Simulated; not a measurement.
An input:

Input:
```yaml
crystal:
  lattice:
    - [0.0, 2.7299933307, 2.7299933307]
    - [2.7299933307, 0.0, 2.7299933307]
    - [2.7299933307, 2.7299933307, 0.0]
  atoms:
    - { symbol: Rh, position: [0.0, 0.0, 0.0] }
    - { symbol: Rh, position: [0.25, 0.25, 0.25] }
kpoints:
  mp_grid: { grid: [13, 13, 13] }
  band_path:
    path:
      - [[0.0, 0.0, 0.0], [0.5, 0.0, 0.5], [0.625, 0.25, 0.625]]  # Γ-X-U
      - [[0.375, 0.375, 0.75], [0.0, 0.0, 0.0], [0.5, 0.5, 0.5], [0.5, 0.25, 0.75], [0.5, 0.0, 0.5]]  # K-Γ-L-W-X
    npoints: 18
hamiltonian:
  xc: r2scan
  pseudopotentials: { kind: paw }
scf:
  n_extra_bands: 8
  convergence: { dr2_threshold: 0.0000000001 }
  occupations: { method: gaussian, width: 0.1 }
checkpoint: { write: metal.run }
output:
  forces: true
  stress: true
  eigenvalues: true
  cutoff_correction: 700 eV
  dos:
    e_range: [-15.0, 12.0]
    de: 0.05
    nscf_kmesh: { grid: [20, 20, 20] }
    projected: { site_lists: { cell: [Rh] } }
```

Task: How many symmetry operations and irreducible k-points will the run report?

Result: 48 operations, 84 of 2197 k-points.

Task: With a cutoff of 500 eV, how many plane waves at Γ?

Result: 1037.

It took roughly 30 core-seconds on shared server cores.

Space group Fd-3m (diamond). The start of the workflow was typed in or built on a structure type; neither database checked (COD, Materials Project) lists it. It is not the phase usual at ambient conditions (space group No. 225). The r²SCAN relaxation kept the symmetry of its start. At this level the phase is mechanically unstable. The run is not spin-polarised.

Potentials: the later of the program's two PAW sets.

The program is a plane-wave DFT code.
